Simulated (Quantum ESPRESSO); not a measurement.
```
Ga3AlN4
1.0
    5.14316     0.00000    -0.00026
    0.00000     3.16570     0.00000
   -0.00398     0.00000     5.47962
N Al Ga
4 1 3
Direct
  0.11961   0.50000   0.34018
  0.11760   0.00000   0.82629
  0.62029   0.00000   0.16615
  0.63130   0.50000   0.66732
  0.00066   0.50000   0.66742
  0.49910   0.50000   0.33504
  0.49905   0.00000   0.83141
  0.99979   0.00000   0.16618
```

Cell and atoms were relaxed with PBEsol from Materials Project entry mp-1228943, within its symmetry.

**Question.** What does PBE (stringent potentials; pw.x of Quantum ESPRESSO, ONCV potentials, without SOC) give for the electronic structure near the Fermi level?

**Answer.** The PBE gap is direct, 2.45 eV at Γ. Spin-orbit splittings are left out.

The structure is a Materials Project entry; no match was found in the copy of COD used, and its stability was not checked.
